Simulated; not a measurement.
V2GeB2 (P-6m2) was relaxed and computed twice (plane waves, PAW), once with PBE and once with r²SCAN.

```json
[
 {"": "cell", "run 1": "a = b = 3.0038 Å, c = 6.6795 Å, α = β = 90.00°, γ = 120.00°", "run 2": "a = b = 3.012 Å, c = 6.749 Å, α = β = 90.00°, γ = 120.00°"},
 {"": "ΔH_f (eV/atom)", "run 1": "-0.62", "run 2": "-0.61"}
]
```

### Question
Which run used which functional?

### Answer
Run 1 is r²SCAN, run 2 is PBE.

Typed or built starts, not in the databases checked: V2GeB2, P-6m2 (V on 2h, Ge on 1a, B on 1b, B on 1f). Began spin-polarised and lost the moments: V2GeB2, P-6m2 (V on 2h, Ge on 1a, B on 1b, B on 1f) with r²SCAN; V2GeB2, P-6m2 (V on 2h, Ge on 1a, B on 1b, B on 1f) with PBE. All cells were relaxed under the symmetry of their starts (and spin orders); stability against distortions was not tested throughout. Scalar-relativistic: spin–orbit coupling is off unless named, which matters more the heavier the elements.

Potentials: the earlier of the program's two PAW sets. The files were generated under PBE; for other functionals the program regenerates the frozen cores, and for LDA and PBEsol the local potential too.

The program is a plane-wave DFT code.

Formation energies count from the lowest solids of the elements computed at the same level, not from gases.
